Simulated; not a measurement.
**C started on a Ti site in cubic perovskite SrTiO3, 40 atoms, charge 0**

All numbers below come from DFT, HSE06, PAW, plane waves in the unnamed code.

Input:

```yaml
crystal:
  lattice:
    - [7.782821, 0.000000, 0.000000]
    - [0.000000, 7.782821, 0.000000]
    - [0.000000, 0.000000, 7.782821]
  atoms:
    - { symbol: Sr, position: [0.013524, 0.004979, 0.002822] }
    - { symbol: Sr, position: [0.004203, 0.005536, 0.493606] }
    - { symbol: Sr, position: [0.008705, 0.490775, 0.010493] }
    - { symbol: Sr, position: [0.996798, 0.504879, 0.508860] }
    - { symbol: Sr, position: [0.495335, 0.004185, 0.996970] }
    - { symbol: Sr, position: [0.497756, 0.000200, 0.498910] }
    - { symbol: Sr, position: [0.505832, 0.499193, 0.005229] }
    - { symbol: Sr, position: [0.524361, 0.517122, 0.519128] }
    - { symbol: C, position: [0.307940, 0.322663, 0.333146] }
    - { symbol: Ti, position: [0.254528, 0.255131, 0.759324] }
    - { symbol: Ti, position: [0.255411, 0.759610, 0.249532] }
    - { symbol: Ti, position: [0.254035, 0.747759, 0.749028] }
    - { symbol: Ti, position: [0.761260, 0.248058, 0.250657] }
    - { symbol: Ti, position: [0.750457, 0.251980, 0.750778] }
    - { symbol: Ti, position: [0.750041, 0.750772, 0.252080] }
    - { symbol: Ti, position: [0.758912, 0.757667, 0.759148] }
    - { symbol: O, position: [0.257390, 0.269277, 0.980725] }
    - { symbol: O, position: [0.246105, 0.237549, 0.461944] }
    - { symbol: O, position: [0.257386, 0.713845, 0.995737] }
    - { symbol: O, position: [0.233474, 0.759491, 0.495591] }
    - { symbol: O, position: [0.723016, 0.236473, 0.997024] }
    - { symbol: O, position: [0.747604, 0.258831, 0.496649] }
    - { symbol: O, position: [0.733679, 0.762342, 0.998695] }
    - { symbol: O, position: [0.761763, 0.739309, 0.498209] }
    - { symbol: O, position: [0.979919, 0.218296, 0.234226] }
    - { symbol: O, position: [0.997711, 0.261509, 0.744372] }
    - { symbol: O, position: [0.996844, 0.753637, 0.234358] }
    - { symbol: O, position: [0.998888, 0.730784, 0.762824] }
    - { symbol: O, position: [0.457413, 0.283660, 0.273411] }
    - { symbol: O, position: [0.497892, 0.232538, 0.728357] }
    - { symbol: O, position: [0.497192, 0.714489, 0.260725] }
    - { symbol: O, position: [0.498490, 0.763673, 0.737241] }
    - { symbol: O, position: [0.270239, 0.979167, 0.222342] }
    - { symbol: O, position: [0.233636, 0.997383, 0.751795] }
    - { symbol: O, position: [0.231459, 0.460564, 0.281512] }
    - { symbol: O, position: [0.262607, 0.497800, 0.714225] }
    - { symbol: O, position: [0.711993, 0.995917, 0.257716] }
    - { symbol: O, position: [0.766721, 0.998657, 0.737250] }
    - { symbol: O, position: [0.758842, 0.495102, 0.234258] }
    - { symbol: O, position: [0.736474, 0.498307, 0.760647] }
  symmetry: { detect: false }
kpoints:
  mp_grid: { grid: [1, 1, 1], shift: [0.25, 0.25, 0.25] }
hamiltonian:
  xc: hse06
scf:
  occupations: { method: fermi_dirac, width: 0.01 }
output:
  forces: true
  eigenvalues: true
  populations: true
  eigenstates: { kpoints: [[0.25, 0.25, 0.25]], e_range: [-6.0, 6.0], localisation: true }
```

Started with:

```sh
dft run in.yaml --threads 2 --pin off --max-ram 30400MiB --runs-dir r --events-out ev --progress --plain --backend cuda --devices 0, --max-vram 18GiB
```

The program printed, less machine lines and repeats, with […] for rows cut from tables:

```
Pseudopotentials: kind: paw
Functional definition: HSE06
  parameter a = 0.25
  parameter omega = 0.11/bohr
  exchange = pbe_x - a*pbe_x_sr(omega) + a*exact_x_sr(omega)
  correlation = pbe_c
Crystal: 40 atoms, lattice volume = 471.423 Å³
Basis set: ecut = 420 eV, 9171 PW (Γ), exchange–correlation on 108×108×108 points (8 copies of the dense FFT grid, shifted against one another)
Bands: 196, of which v1, the nominal top of the filled ones, is band 156 counted from 1 (155 counted from 0)
Symmetry: 1 space group operations
k-points: 1
Non-local potential: Sr, projectors of the file, l = 0: 3, l = 1: 2, l = 2: 2
Non-local potential: C, projectors of the file, l = 0: 2, l = 1: 2, l = 2: 1
Non-local potential: Ti, projectors of the file, l = 0: 3, l = 1: 2, l = 2: 3, l = 3: 1
Non-local potential: O, projectors of the file, l = 0: 2, l = 1: 2, l = 2: 1
PAW form: soft (Blöchl's): semilocal exchange-correlation on the pseudo side does not see the compensation charge
PAW frozen core: Sr, regenerated for the run's functional, and the local potential with it (the file was generated under x = pbe(κ = 0.804, μ = 0.2195149727645171), c = pbe(β = 0.06672455060314922))
PAW frozen core: C, regenerated for the run's functional, and the local potential with it (the file was generated under x = pbe(κ = 0.804, μ = 0.2195149727645171), c = pbe(β = 0.06672455060314922))
PAW frozen core: Ti, regenerated for the run's functional, and the local potential with it (the file was generated under x = pbe(κ = 0.804, μ = 0.2195149727645171), c = pbe(β = 0.06672455060314922))
PAW frozen core: O, regenerated for the run's functional, and the local potential with it (the file was generated under x = pbe(κ = 0.804, μ = 0.2195149727645171), c = pbe(β = 0.06672455060314922))
PAW one-centre angular grid: Sr, 110 points (default); XC on 64 Gauss nodes
PAW one-centre angular grid: C, 110 points (default); XC on 64 Gauss nodes
PAW one-centre angular grid: Ti, 590 points (default); XC on 64 Gauss nodes
PAW one-centre angular grid: O, 110 points (default); XC on 96 Gauss nodes
Initial density: superposition of atomic densities (neutral atoms: chi_scale 0, normalization atom), corrected by the library's trained network
Initial wavefunctions: pseudopotential atomic-orbital guess
Functional: x = pbe(κ = 0.804, μ = 0.2195149727645171), c = pbe(β = 0.06672455060314922), warm-up for x = pbe(κ = 0.804, μ = 0.2195149727645171) + 0.25 (exact − pbe) at short range (hse, ω = 0.20786987370883472 Å⁻¹), c = pbe(β = 0.06672455060314922); HSE06 as pw.x's `hse` composes it (authors' and Libxc's form: `xc: wpbeh`)
SCF iter   1: F=—  HF=-59780.505831 eV  |F-HF|=—  |Δ(HF+E_count)|=         —  Δρ=2.76e-3  dr2=2.95e-2  ethr=1.77e-3  ⟨swp⟩=20.0  Hψ=950  notcnv=1
preconditioner: auto → none  [insulator: Δε(μ)=2.901 eV  Ē_g=12.785 eV  σ=0.010 eV  W_gap=1.00  n_scr=122 (ndim 8)  ℏωp=26.5 eV  f_vac=0.000  D(μ)=0.00/eV (n_scr^D=0)]
iter 2 solved again at ethr=9.17e-7 eV; its pass at ethr=9.45e-6 eV (dr2=2.86e-3 eV) is discarded
SCF iter   2: F=—  HF=-59780.512277 eV  |F-HF|=—  |Δ(HF+E_count)|=   6.45e-3  Δρ=1.18e-3  dr2=2.85e-3  ethr=9.17e-7  ⟨swp⟩=2.0  Hψ=1066  notcnv=0
SCF iter   3: F=-59780.513603 eV  HF=-59780.513508 eV  |F-HF|=9.53e-5  |Δ(HF+E_count)|=   1.23e-3  Δρ=4.07e-4  dr2=4.11e-4  ethr=9.14e-7  ⟨swp⟩=7.0  Hψ=507  notcnv=0  defer=4
SCF 1 stopped early in 3 iterations: F = -59780.513603 eV  dr2 = 4.11e-4
  greatest PAW one-centre occupation: 0.999 electrons in one spin orbital (limit 2), on the Ti atom at site 13 (counted from 0), in its partial waves of l = 0
Initial density: handed on by an earlier stage of this run
Initial wavefunctions: those handed on with the density
Functional: x = pbe(κ = 0.804, μ = 0.2195149727645171) + 0.25 (exact − pbe) at short range (hse, ω = 0.20786987370883472 Å⁻¹), c = pbe(β = 0.06672455060314922); HSE06 as pw.x's `hse` composes it (authors' and Libxc's form: `xc: wpbeh`)
Exchange kernel: α = 0.2500, screened, ω = 0.2079 Å⁻¹, Wigner–Seitz truncation, v(0) = 760.8953 eV·Å³, q-mesh 1×1×1, nearest image of the exchange supercell L = 7.78 Å, pair-density grid 40×40×40, without the augmentation charges, whose exchange is taken in its separable form (sized by the pseudopotential files, 54×54×54 at the most)
Frozen-core exchange: fock
SCF iter   1: F=—  HF=-59795.709013 eV  |F-HF|=—  |Δ(HF+E_count)|=         —  Δρ=2.54e-2  dr2=4.56e0  ethr=1.32e-6  ⟨swp⟩=13.0  Hψ=1087  notcnv=0
preconditioner: auto → none  [insulator: Δε(μ)=5.280 eV  Ē_g=15.604 eV  σ=0.010 eV  W_gap=1.00  n_scr=122 (ndim 8)  ℏωp=26.5 eV  f_vac=0.000  D(μ)=0.00/eV (n_scr^D=0)]
SCF iter   2: F=—  HF=-59795.430341 eV  |F-HF|=—  |Δ(HF+E_count)|=   2.79e-1  Δρ=2.88e-2  dr2=4.58e0  ethr=1.32e-6  ⟨swp⟩=11.0  Hψ=1123  notcnv=0
SCF iter   3: F=—  HF=-59794.568565 eV  |F-HF|=—  |Δ(HF+E_count)|=   8.62e-1  Δρ=4.93e-3  dr2=1.43e-1  ethr=1.32e-6  ⟨swp⟩=9.0  Hψ=974  notcnv=0
SCF iter   4: F=—  HF=-59794.749862 eV  |F-HF|=—  |Δ(HF+E_count)|=   1.81e-1  Δρ=3.87e-3  dr2=8.67e-2  ethr=1.32e-6  ⟨swp⟩=5.0  Hψ=767  notcnv=0
SCF iter   5: F=—  HF=-59794.727790 eV  |F-HF|=—  |Δ(HF+E_count)|=   2.21e-2  Δρ=1.22e-3  dr2=3.95e-3  ethr=1.32e-6  ⟨swp⟩=6.0  Hψ=691  notcnv=0
SCF iter   6: F=—  HF=-59794.733109 eV  |F-HF|=—  |Δ(HF+E_count)|=   5.32e-3  Δρ=1.06e-3  dr2=7.58e-3  ethr=9.63e-7  ⟨swp⟩=5.0  Hψ=576  notcnv=0
SCF iter   7: F=—  HF=-59794.732103 eV  |F-HF|=—  |Δ(HF+E_count)|=   1.01e-3  Δρ=5.52e-4  dr2=2.59e-3  ethr=9.63e-7  ⟨swp⟩=5.0  Hψ=594  notcnv=0
SCF iter   8: F=—  HF=-59794.731624 eV  |F-HF|=—  |Δ(HF+E_count)|=   4.79e-4  Δρ=1.95e-4  dr2=2.63e-4  ethr=7.78e-7  ⟨swp⟩=5.0  Hψ=431  notcnv=0
SCF iter   9: F=-59794.731566 eV  HF=-59794.731572 eV  |F-HF|=6.17e-6  |Δ(HF+E_count)|=   5.20e-5  Δρ=4.21e-5  dr2=1.55e-5  ethr=8.17e-8  ⟨swp⟩=3.0  Hψ=371  notcnv=0
SCF 2 stopped early in 9 iterations: F = -59794.731566 eV  dr2 = 1.55e-5
  Residual-converged pass: ⟨swp⟩=5.0  Hψ=645  notcnv=0  max |occ|·‖R‖ = 5.3e-6 eV (tolerance 6.7e-6 eV)  dr2=1.45e-5  dr2_onsite=5.94e-7  max |Δocc| = 0.0e0
  greatest PAW one-centre occupation: 1.000 electrons in one spin orbital (limit 2), on the Ti atom at site 13 (counted from 0), in its partial waves of l = 0
hybrid outer 1: dexx = +2.117e-1 eV, tail = 2.93e-4 eV
SCF iter   1: F=—  HF=-59794.727255 eV  |F-HF|=—  |Δ(HF+E_count)|=         —  Δρ=7.04e-5  dr2=1.73e-5  ethr=4.70e-7  ⟨swp⟩=5.0  Hψ=476  notcnv=0
preconditioner: auto → none  [insulator: Δε(μ)=4.500 eV  Ē_g=15.053 eV  σ=0.010 eV  W_gap=1.00  n_scr=122 (ndim 8)  ℏωp=26.5 eV  f_vac=0.000  D(μ)=0.00/eV (n_scr^D=0)]
SCF iter   2: F=—  HF=-59794.727253 eV  |F-HF|=—  |Δ(HF+E_count)|=   2.10e-6  Δρ=2.67e-5  dr2=2.87e-6  ethr=4.36e-9  ⟨swp⟩=3.0  Hψ=442  notcnv=0
SCF iter   3: F=—  HF=-59794.727259 eV  |F-HF|=—  |Δ(HF+E_count)|=   5.64e-6  Δρ=1.85e-5  dr2=1.58e-6  ethr=6.52e-10  ⟨swp⟩=6.0  Hψ=563  notcnv=0
SCF iter   4: F=—  HF=-59794.727259 eV  |F-HF|=—  |Δ(HF+E_count)|=   1.80e-7  Δρ=8.48e-6  dr2=5.61e-7  ethr=4.83e-10  ⟨swp⟩=3.0  Hψ=410  notcnv=0
SCF iter   5: F=—  HF=-59794.727259 eV  |F-HF|=—  |Δ(HF+E_count)|=   9.63e-8  Δρ=2.54e-6  dr2=2.95e-8  ethr=1.55e-10  ⟨swp⟩=3.0  Hψ=410  notcnv=0
SCF iter   6: F=—  HF=-59794.727259 eV  |F-HF|=—  |Δ(HF+E_count)|=   1.45e-7  Δρ=3.38e-6  dr2=4.90e-8  ethr=7.82e-12 (applied; sched 4.44e-12)  ⟨swp⟩=6.0  Hψ=677  notcnv=0
SCF iter   7: F=-59794.727259 eV  HF=-59794.727259 eV  |F-HF|=2.92e-9  |Δ(HF+E_count)|=   1.07e-8  Δρ=9.13e-7  dr2=3.71e-9  ethr=5.74e-12 (applied; sched 4.44e-12)  ⟨swp⟩=4.0  Hψ=497  notcnv=0
SCF 3 converged in 7 iterations: F = -59794.727259 eV  dr2 = 3.71e-9
  Residual-converged pass: ⟨swp⟩=3.0  Hψ=361  notcnv=0  max |occ|·‖R‖ = 1.8e-6 eV (tolerance 2.0e-6 eV)  dr2=3.75e-9  dr2_onsite=2.16e-10  max |Δocc| = 0.0e0
hybrid outer 2: dexx = +6.530e-6 eV, tail = 5.73e-8 eV, Δε = 2.25e-3 eV (about 3.43e-5 eV left of the loop's levels), ΔF = 1.10e-2 eV/Å (tail 9.32e-4)
NSCF: frozen V_eff on 1 k-points
hybrid SCF converged: 2 outer / 16 inner (+3 warm-up), last move |dexx| = 6.53e-6 eV, tail = 5.73e-8 eV
Stability not checked: this state was not tested for a lower state beside it, because the functional holds exact exchange (a hybrid, or Hartree-Fock), whose exchange loop this test does not read (fock_operator; see scf.lower_state_search)
Free energy (F): -59794.727259 eV
Harris-Foulkes:  -59794.727259 eV  (|F-HF|=2.92e-9)
Internal energy: -59794.727259 eV  (E = F + TS)
E sigma→0 (E₀):  -59794.727259 eV
Fermi energy:    10.601128 eV
--- Per-component energies (eV) ---
  E_band       = -2190.338634
  E_kinetic    = 8237.726115
  E_local      = -18557.467504  (includes V_loc(G=0)·N_el)
  E_nonlocal   = 2762.788656
  E_hartree    = 6430.606248
  E_xc         = -3146.068078
  E_vxc        = -3599.125371  (∫ρ·V_xc dr)
  E_exx        = -944.810780  (= α·E_x^exact, valence–valence)
  E_paw        = -32611.911051  (= ΣΔE_a)
  E_vpaw       = -2005.909582  (= ΣTr[D̂ρ^β])
  E_aug_tail   = 0.059504  (compensation charges beyond the density's cutoff)
  E_ewald      = -21960.813627
  E_core_change = -4.836743  (= ΣΔE_core)
  E_smearing   = -0.000000  (= −TS)
  E_closure    = 0.000001  (closes the sum)
  Σ components = -59794.727259   (vs F -59794.727259, Δ=-7.28e-12)
--- Forces (eV/Å), atoms counted from 1 ---
  atom   1  Sr     0.00623786     0.01308420     0.01749692
  atom   2  Sr     0.00389608    -0.00955542    -0.02917588
  atom   3  Sr    -0.00817713    -0.02155145    -0.00997831
  atom   4  Sr    -0.01258019    -0.01549499    -0.03078516
  atom   5  Sr    -0.02614663     0.00847808     0.01500372
  atom   6  Sr    -0.01439773    -0.01318902    -0.01422264
  atom   7  Sr    -0.02593622    -0.00948243    -0.02340519
  atom   8  Sr    -0.00097738     0.00344435    -0.00305673
  atom   9  C      0.02162292     0.00048417     0.00967989
  atom  10  Ti     0.02140411     0.04948406     0.47524353
  atom  11  Ti     0.04974678     0.52270291    -0.05635926
  atom  12  Ti    -0.02041369    -0.01919410    -0.04345375
  atom  13  Ti     0.52367411    -0.08686820    -0.04436605
  atom  14  Ti    -0.02296938    -0.03346509    -0.03251871
  atom  15  Ti    -0.00005725    -0.01026636    -0.04164843
  atom  16  Ti     0.04197892     0.04161885     0.05158769
  atom  17  O      0.00904607    -0.05188834    -0.61146745
  atom  18  O      0.33624871     0.47402799    -0.55106180
  atom  19  O      0.01770669     0.06287047    -0.06064363
  atom  20  O      0.05920515    -0.01288346     0.02824346
  atom  21  O      0.05543172     0.05068270    -0.05038082
  atom  22  O      0.02781672    -0.00163451     0.00507343
  atom  23  O      0.06742664    -0.01511644    -0.06968305
  atom  24  O     -0.00977250     0.04286946    -0.06193088
  atom  25  O     -0.63238427     0.13012194     0.07089973
  atom  26  O     -0.06470292    -0.00199847     0.02301897
  atom  27  O     -0.08565322    -0.00706381     0.04947126
  atom  28  O     -0.08142453     0.07214875    -0.00926184
  atom  29  O     -0.71726788     0.20100011     0.32542288
  atom  30  O      0.00759292     0.06403354     0.04101446
  atom  31  O      0.00647450     0.06219720    -0.00286020
  atom  32  O     -0.07207100    -0.02320782     0.04480441
  atom  33  O     -0.04714448    -0.62564147     0.11339549
  atom  34  O      0.05975797    -0.05776015     0.00366572
  atom  35  O      0.42629037    -0.61839114     0.27238470
  atom  36  O     -0.00048033     0.01451777     0.07482717
  atom  37  O      0.07114243    -0.06413300     0.01168579
  atom  38  O     -0.01683227    -0.07621393     0.05736885
  atom  39  O     -0.00020156     0.01547661     0.05995842
  atom  40  O      0.04684013    -0.05434757    -0.00398880
  max |Σ_I F_I| component: 1.04e-4 eV/Å
--- Band table (eV) ---
  k-point 0: bands = ["-51.9916", "-51.9881", "-51.9880", "-51.9141", "-51.4423", "-51.4344", "-51.4235", "-26.6700", "-26.6647", "-26.6618", "-26.6450", "-26.6425", "-26.6413", "-26.6395", "-26.6315", "-26.6251", "-26.5883", "-26.5795", "-26.5722", "-26.3355", "-26.3103", "-26.3007", "-26.1351", "-26.1252", "-26.1195", "-26.1134", "-26.1077", "-26.1028", "-25.8471", "-25.7768", "-25.7447", "-25.6 …
--- Löwdin populations: 40 sites ---
  site symbol       q [e]
     0     Sr      8.2559
     1     Sr      8.2608
     2     Sr      8.2612
     3     Sr      8.2636
     4     Sr      8.2606
     5     Sr      8.2634
     6     Sr      8.2640
     7     Sr      8.2460
     8      C      3.2698
     9     Ti     10.6863
    10     Ti     10.6836
    11     Ti     10.6117
    12     Ti     10.6854
    13     Ti     10.6152
    14     Ti     10.6102
    15     Ti     10.6306
    16      O      6.8413
    17      O      6.6548
    18      O      6.9685
    19      O      6.9477
    20      O      6.9640
    21      O      6.9468
    22      O      6.8998
    23      O      6.9695
    24      O      6.8386
    25      O      6.9608
    26      O      6.9619
    27      O      6.9118
    28      O      6.6477
    29      O      6.9479
    30      O      6.9491
    31      O      6.9579
    32      O      6.8405
    33      O      6.9805
    34      O      6.6500
    35      O      6.9401
    36      O      6.9598
    37      O      6.9080
    38      O      6.9592
    39      O      6.9669
  spilling = 0.008200 (of n_electrons = 312.000000)
```

Absolute energies hang on the potentials; compare differences alone.

The atoms are those of an earlier PBEsol relaxation. One k point and one spin start were run, so the state needn't be the lowest, and an added charge can sit in a band of the host.

Time: 27 s of wall time on one NVIDIA H100 with 2 processor threads, on a host shared with other runs; peak host memory 1.7 GiB.
